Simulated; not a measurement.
WC (rock salt), relaxed with PBEsol (plane waves, PAW): a = b = c = 4.3453 Å, α = β = γ = 90.00°.

| Property | Result |
|---|---|
| ΔH_f (eV/atom) | 0.21 |
| B₀ by P(V) fit (GPa) | 390 |
| K_Hill (GPa) | 390 |
| G_Hill (GPa) | 181 |
| highest Γ mode, no LO–TO term (cm⁻¹) | 416 |
| Θ_D (K) | 517 |

Q: The same phase is relaxed and computed with r²SCAN in the same code. What are the cell and these values now?

A: a = b = c = 4.3648 Å, α = β = γ = 90.00°.

ΔH_f (eV/atom): 0.31
B₀ by P(V) fit (GPa): 382
K_Hill (GPa): 382
G_Hill (GPa): 180
highest Γ mode, no LO–TO term (cm⁻¹): 372
Θ_D (K): 517

Not the usual ambient phase: WC, rock salt. All cells were relaxed under the symmetry of their starts (and spin orders); stability against distortions was not tested throughout. Rows with no word on spin ran without spin polarisation. Scalar-relativistic: spin–orbit coupling is off unless named, which matters more the heavier the elements.

Potentials: the later of the program's two PAW sets.

The program is a plane-wave DFT code.

Formation energies count from the lowest solids of the elements computed at the same level, not from gases.
